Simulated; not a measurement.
Relaxed hypothetical Be (diamond):

```yaml
crystal:
  lattice:
    - [0.00000, 4.87408, 4.87408]
    - [2.43704, 2.43704, 4.87408]
    - [2.43704, 2.43704, 0.00000]
  atoms:
    - { symbol: Be, position: [0.00000, 0.75000, 0.75000] }
    - { symbol: Be, position: [0.50000, 0.75000, 0.75000] }
    - { symbol: Be, position: [0.00000, 0.50000, 0.50000] }
    - { symbol: Be, position: [0.50000, 0.50000, 0.50000] }
```

The atoms are displaced by Q × the pattern below (from a DFPT mode at X = (0.5, 0.5, 0.0), largest move 1; Q in Å), at fixed cell. It is one choice among 2 degenerate patterns. (q is in reciprocal vectors of the primitive cell; the cell shown is doubled to hold the pattern.)

| atom | x | y | z |
|---|---|---|---|
| Be1 | 0.756 | 0.655 | 0.000 |
| Be2 | -0.756 | -0.655 | 0.000 |
| Be3 | -0.655 | -0.756 | 0.000 |
| Be4 | 0.655 | 0.756 | 0.000 |

The numbers are results of PBEsol (plane waves to 420 eV, PAW, scalar-relativistic), not measurements. k mesh 16×16×16 (Γ-centred), Fermi-Dirac smearing 0.05 eV. The energy includes the smearing's −TS. With partly filled bands, energies and forces of such displacements shift with the k mesh and the smearing. Be was placed on the diamond prototype; in this space group it isn't among the measured cells at hand, so it is a hypothetical phase, unless it forms under other conditions; the measured ambient cells at hand have space group No. 194. Be was relaxed with its symmetry unable to fall. The zero of ΔE is the undisplaced structure. It is a saddle, not a minimum: other modes at the same X point are imaginary (430i cm⁻¹), though the energy rises along this one. The last digit holds for this mesh only.

```csv
Q (Å),ΔE (meV/cell)
-0.1000,208.3
-0.0833,143.8
-0.0667,91.5
-0.0500,withheld
-0.0333,22.7
-0.0167,5.7
0.0000,0.0
0.0167,5.7
0.0333,22.7
0.0500,withheld
0.0667,91.5
0.0833,143.8
0.1000,208.3
```

Question: Fit an even polynomial form (powers 2, 4) to the given rows and predict ΔE at Q = 0.0500.

Answer: Least squares on the 11 given rows: ΔE = (20410)·Q² + (42850)·Q⁴, in meV/cell with Q in Å; root-mean-square residual 0.09 meV/cell. At 0.0500 the fit gives 51.3 meV/cell; the calculation gives 51.2 meV/cell, so the interpolation is off by 0.1 (+0.2 %). The quadratic term alone would give 51.0 meV/cell.

(A displaced cell: forces are minus the slopes of the energy, force constants its curvatures, and phonons follow from these.)
